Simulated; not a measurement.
Consider the following.

Se:
```xyz
1
Lattice="1.9744 1.1399 1.5681 -1.9744 1.1399 1.5681 0.0000 -2.2798 1.5681" Properties=species:S:1:pos:R:3 pbc="T T T"
Se     0.0000     0.0000     2.3522
```

This is the LDA-relaxed structure.

**Question.** All from LDA in a plane-wave PAW code, unless another level is named. Estimate the electronic character.

**Answer.** metallic (no gap).

**Question.** What about the density of states at the Fermi level?

**Answer.** 0.49 states/eV per atom (mean over ±0.08 eV).

Space group R-3m. The start of the workflow was typed in or built on a structure type; the Crystallography Open Database copy checked does not list it. It is not the phase usual at ambient conditions (space group No. 152). The cell lies within 0.15 Å of space group Pm-3m, so the lower symmetry may be a remainder of the relaxation. The cell was relaxed with LDA under the symmetry of its start; whether a distortion lowers the energy is not shown. The volume moved by -22 % from the start of the relaxation. Spin–orbit coupling is left out wherever it is not named.

Potentials: the earlier of the program's two PAW sets. The files were generated under PBE; for other functionals the program regenerates the frozen cores, and for LDA and PBEsol the local potential too.
